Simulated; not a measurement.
Calculated with an electronic-structure code: SiSb3, settings compared

The command:

```bash
dft run input.yaml --threads 1 --pin off --max-ram 2560MiB --backend cpu --events-out ev --progress --plain --runs-dir out
```

The input file (plane waves):

```yaml
crystal:
  lattice:
    - [6.36134, 0.0, 0.0]
    - [-3.18067, 5.509084, 0.0]
    - [0.0, 0.0, 6.779371]
  atoms:
    - { symbol: Sb, position: [0.03, 0.37, 0.25] }
    - { symbol: Sb, position: [0.66, 0.03, 0.75] }
    - { symbol: Sb, position: [0.63, 0.66, 0.25] }
    - { symbol: Sb, position: [0.97, 0.63, 0.75] }
    - { symbol: Sb, position: [0.34, 0.97, 0.25] }
    - { symbol: Sb, position: [0.37, 0.34, 0.75] }
    - { symbol: Si, position: [0.3333, 0.6667, 0.25] }
    - { symbol: Si, position: [0.6666, 0.3333, 0.75] }
  symmetry: { tolerance: 0.0003 }
kpoints:
  mp_grid: { grid: [3, 3, 3], shift: [0, 0, 0] }
magnetization:
  spin_polarized: false
scf:
  occupations: { method: gaussian, width: 0.2864 }
hamiltonian:
  pseudopotentials: { kind: paw }
  xc: pbe
basis:
  ecutwfc: 420
output:
  forces: true
  stress: true
  eigenvalues: true
relax:
  max_steps: 40
  cell: {}
```

Origin of the cell: a known structure type with other elements, at an estimated volume, so it need not be a known compound.

Output of this run (shortened):

```
Warning: the atoms were moved onto the symmetric positions of the space group found under crystal.symmetry.tolerance 3.0e-4 (fractional; no operation is sought that the atoms, as they stand i […]
Pseudopotentials: kind: paw
Pseudopotential: Sb, paw, valence charge 15, recommended cutoff 420 eV (normal), Sb.paw
Pseudopotential: Si, paw, valence charge 4, recommended cutoff 420 eV (normal), Si.paw
Functional definition: PBE
  exchange = pbe_x(kappa = kappa, mu = beta*pi^2/3)
  correlation = pbe_c(beta = beta)
Crystal: 8 atoms, lattice volume = 237.584 Å³
Basis set: ecut = 420 eV, 4667 PW (Γ), exchange–correlation on 90×90×96 points (8 copies of the dense FFT grid, shifted against one another)
Bands: 59, of which v1, the nominal top of the filled ones, is band 49 counted from 1 (48 counted from 0)
Symmetry: 12 space group operations
Space group: P63/m (ITA 176), of the structure as read, at distance tolerance 1.9e-3 Å
[… 5 lines left out …]
Initial density: superposition of atomic densities (neutral atoms: chi_scale 0, normalization atom), corrected by the library's trained network
Functional: x = pbe(κ = 0.804, μ = 0.219515), c = pbe(β = 0.066725)
SCF iter   1: F=—  HF=-40149.395783 eV  Δρ=3.36e-3  dr2=3.40e-2
SCF iter   2: F=—  HF=-40149.397874 eV  Δρ=2.15e-3  dr2=1.51e-2
SCF iter   3: F=—  HF=-40149.396507 eV  Δρ=5.25e-4  dr2=9.52e-4
SCF iter   4: F=—  HF=-40149.396410 eV  Δρ=2.41e-4  dr2=2.12e-4
SCF iter   5: F=—  HF=-40149.396466 eV  Δρ=7.61e-5  dr2=2.16e-5
SCF iter   6: F=—  HF=-40149.396485 eV  Δρ=3.28e-5  dr2=4.65e-6
SCF iter   7: F=—  HF=-40149.396486 eV  Δρ=8.16e-6  dr2=3.12e-7
SCF iter   8: F=-40149.396486 eV  HF=-40149.396486 eV  Δρ=2.15e-6  dr2=1.94e-8
relax step   1: F+E_penalty+E_count = -40149.396486 eV  Δ(F+E_penalty+E_count) = +0.000e0 eV  max|allowed force component| = 1.819e1 eV/Å  Δτ_max = 0.0000 Å  P = +45.555 GPa  Ω = 237.584 Å³ […]
relax step   2: F+E_penalty+E_count = -40166.962488 eV  Δ(F+E_penalty+E_count) = -1.757e1 eV  max|allowed force component| = 6.301e0 eV/Å  Δτ_max = 0.1986 Å  P = +14.539 GPa  Ω = 250.968 Å³ […]
relax step   3: F+E_penalty+E_count = -40171.233985 eV  Δ(F+E_penalty+E_count) = -4.271e0 eV  max|allowed force component| = 3.345e0 eV/Å  Δτ_max = 0.1055 Å  P = +5.803 GPa  Ω = 245.789 Å³  e […]
relax step   4: F+E_penalty+E_count = -40173.677980 eV  Δ(F+E_penalty+E_count) = -2.444e0 eV  max|allowed force component| = 1.692e0 eV/Å  Δτ_max = 0.1266 Å  P = +0.993 GPa  Ω = 233.400 Å³  e […]
relax step   5: F+E_penalty+E_count = -40174.922666 eV  Δ(F+E_penalty+E_count) = -1.245e0 eV  max|allowed force component| = 8.039e-1 eV/Å  Δτ_max = 0.1039 Å  P = -0.579 GPa  Ω = 220.538 Å³ […]
[… 5 lines left out …]
relax step  11: F+E_penalty+E_count = -40175.530378 eV  Δ(F+E_penalty+E_count) = -6.231e-4 eV  max|allowed force component| = 6.858e-3 eV/Å  Δτ_max = 0.0170 Å  P = -0.032 GPa  Ω = 202.273 Å³ […]
relax step  12: F+E_penalty+E_count = -40175.527607 eV  Δ(F+E_penalty+E_count) = +2.771e-3 eV  max|allowed force component| = 6.851e-3 eV/Å  Δτ_max = 0.0000 Å  P = -0.062 GPa  Ω = 202.273 Å³  stress off target by 6.83e-2 GPa […]
relax step  13: F+E_penalty+E_count = -40175.527773 eV  Δ(F+E_penalty+E_count) = -1.659e-4 eV  max|allowed force component| = 2.310e-3 eV/Å  Δτ_max = 0.0022 Å  P = +0.049 GPa  Ω = 201.847 Å³ […]
relax step  14: F+E_penalty+E_count = -40175.527774 eV  Δ(F+E_penalty+E_count) = -1.183e-6 eV  max|allowed force component| = 6.935e-4 eV/Å  Δτ_max = 0.0007 Å  P = +0.006 GPa  Ω = 201.995 Å³ […]
relax step  15: F+E_penalty+E_count = -40175.527689 eV  Δ(F+E_penalty+E_count) = +8.549e-5 eV  max|allowed force component| = 6.921e-4 eV/Å  Δτ_max = 0.0000 Å  P = +0.006 GPa  Ω = 201.995 Å³  stress off target by 7.73e-3 GPa […]
SCF 15 converged in 4 iterations: F = -40175.527689 eV  dr2 = 5.23e-11
basis re-selected at this cell: Δ(F+E_penalty+E_count) = +8.549e-5 eV, ΔP = +0.000 GPa vs the last step (what re-selecting the basis moved, of the pressure what is left beyond the Pulay corre […]
SCF converged after 4 iterations
Free energy (F): -40175.527689 eV
Harris-Foulkes:  -40175.527689 eV  (|F-HF|=2.18e-11)
Internal energy: -40175.291544 eV  (E = F + TS)
E sigma→0 (E₀):  -40175.409616 eV
Entropy (-TS):   -0.236145 eV (-29.518 meV/atom)
Fermi energy:    10.715633 eV
--- Per-component energies (eV) ---
  E_band       = -910.710349
  E_kinetic    = 1315.091123
  E_local      = -9314.256209  (includes V_loc(G=0)·N_el)
  E_nonlocal   = 2221.387475
  E_hartree    = 4249.327061
  E_xc         = -940.060707
  E_vxc        = -669.433666  (∫ρ·V_xc dr)
  E_paw        = -28471.739849  (= ΣΔE_a)
  E_vpaw       = -2962.153335  (= ΣTr[D̂ρ^β])
  E_aug_tail   = 0.000007  (compensation charges beyond the density's cutoff)
  E_ewald      = -9235.040444
  E_smearing   = -0.236145  (= −TS)
  Σ components = -40175.527689   (vs F -40175.527689, Δ=0.00e0)
--- Forces (eV/Å), atoms counted from 1 ---
  atom   1  Sb    -0.000535     0.000458     0.000000
  atom   2  Sb    -0.000664    -0.000234     0.000000
  atom   3  Sb    -0.000129    -0.000692     0.000000
  atom   4  Sb     0.000535    -0.000458     0.000000
  atom   5  Sb     0.000664     0.000234     0.000000
  atom   6  Sb     0.000129     0.000692     0.000000
  atom   7  Si    -0.000000     0.000000     0.000000
  atom   8  Si     0.000000     0.000000     0.000000
  max |Σ_I F_I| component: 2.08e-17 eV/Å
--- Stress (GPa, compression-positive) ---
        0.007734      -0.000000       0.000000
        0.000000       0.007734       0.000000
        0.000000       0.000000       0.003845
  P = ⅓ Tr σ = 0.0064 GPa (0.064 kbar)
--- Relaxed structure (13 steps of the walk, 13 accepted, 2 SCFs on fresh bases) ---
  F+E_penalty+E_count = -40175.527689 eV   max|allowed force component| = 6.921e-4 eV/Å   (the final SCF, on the basis selected at the relaxed cell)
  cell:  # Å, volume = 201.9954 Å³
    - [6.562658, -6.805e-18, 0.0]
    - [-3.281329, 5.683429, 0.0]
    - [0.0, 0.0, 5.415659]
  atoms:
    - { symbol: Sb, position: [-0.083487, 0.255744, 0.250000] }
    - { symbol: Sb, position: [0.660769, -0.083487, 0.75] }
    - { symbol: Sb, position: [0.744256, 0.660769, 0.250000] }
    - { symbol: Sb, position: [1.083487, 0.744256, 0.75] }
    - { symbol: Sb, position: [0.339231, 1.083487, 0.250000] }
    - { symbol: Sb, position: [0.255744, 0.339231, 0.75] }
    - { symbol: Si, position: [0.333333, 0.666667, 0.250000] }
    - { symbol: Si, position: [0.666667, 0.333333, 0.75] }
```

The same input was run again with these changes:

1. `hamiltonian.xc` pbe → r2scan; `scf.algorithm` default → direct_min; `hamiltonian.pseudopotentials` { kind: paw } → { kind: nc }
2. `hamiltonian.xc` pbe → pbesol
3. `accuracy` default → high
4. `scf.convergence.dr2_threshold` default → 1.0e-09; `hamiltonian.xc` pbe → rpbe

| run | end | SCF iterations | volume (Å³/atom) | max force component (eV/Å) | moment (μB) | ΔE(σ→0) (meV/atom) |
| --- | --- | --- | --- | --- | --- | --- |
| base | converged | 89 | 25.25 | 0.001 | – | 0 |
| 1 | cut by time | 120 | – | – | – | – |
| 2 | converged | 85 | 23.92 | 0.001 | – | – |
| 3 | converged | 89 | 25.25 | 0.001 | – | 0.00 |
| 4 | converged | 104 | 25.97 | 0.001 | – | – |

Energies are compared only where functional, datasets, charge and starting cell are the same.

Caveats of the base run: no spin-orbit coupling, though heavy elements are present; the given cell is far from equilibrium, with atoms too close or a volume far off; the k mesh is coarse if the cell is a metal; the relaxation held the start's symmetry, so the end may be a saddle point; wide smearing.

Run 4: forces of this functional can be a tenth off on datasets made under PBE.

Time of the base run: 86 s on 1 thread of Arm Neoverse V2, with other jobs on the host, peak memory 0.56 GiB, from the program's own first density.
